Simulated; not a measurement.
Ti₃Al, in the lowest among the structures calculated here: P6₃/mmc (No. 194), hP8; a = 5.756 Å, b = 5.756 Å, c = 4.655 Å, α = 90.00°, β = 90.00°, γ = 120.00°; Ti 6h (0.340, 0.170, 0.250); Al 2c (0.333, 0.667, 0.250). Computed with PBE (plane waves to 420 eV, PAW, scalar-relativistic). Element references, the lowest calculated here: Al (Fm-3m), Ti (P6₃/mmc).

### Question
Predict the formation energy of this P6₃/mmc form of Ti3Al from the elements from PBE.

### Answer
-0.28 eV/atom.

### Question
Is it stable against the other phases calculated?

### Answer
Yes: the most favourable decomposition, Ti3Al → TiAl + 2 Ti (Ti P6₃/mmc, TiAl P4/mmm), costs 0.08 eV/atom.

### Question
Over what range of chemical potentials is Ti3Al stable among the phases calculated here? Give the corners of its window as Δμ = μ − μ(element).

### Answer
```
in equilibrium with  Δμ(Al) (eV)  Δμ(Ti) (eV)
-------------------  -----------  -----------
Ti                          -1.1          0.0
TiAl                        -0.7         -0.2
```

The corners are rounded to 0.1 eV. Before rounding, Σ nΔμ at every corner equals the formation energy, about -1.1 eV per formula unit, so sums of the rounded values can miss it by 0.2 eV; the corners carry the error of several atoms' energies, a few 0.01 eV.

This is the hull of the energies calculated here, no anion corrections; phases that were not calculated are missing from it. Energies per atom are rounded to 0.01 eV. The compounds carry no spin polarisation.
